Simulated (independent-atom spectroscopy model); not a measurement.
Simulated ion backscattering from a thin film (Rutherford cross sections with L'Ecuyer screening, mean atomic weights, no energy loss or resonances); ideal resolution, and atoms about as light as the ion give no peak. Conditions: 2 MeV ⁴He ions, scattering angle 165°.

Q: Which composition gives this spectrum?

| energy (keV) | relative intensity |
| --- | --- |
| 1438 | 17.8 |
| 1621 | 40.3 |
| 1768 | 100.0 |

In this model the signal per atom, relative to the largest, is 0.178 for the peak at 1438, 0.403 for the peak at 1621, 1.00 for the peak at 1768.

A. TiTeAs
B. Ti₂TeAs
C. Ti₂Te₃As
D. Ti₂Te₂As

A: A. Assignments: 1438 Ti, 1621 As, 1768 Te. Intensity over signal per atom gives Ti 17.8/0.178 ≈ 100, As 40.3/0.403 ≈ 100, Te 100.0/1.00 ≈ 100, in the ratio 1 : 1 : 1.
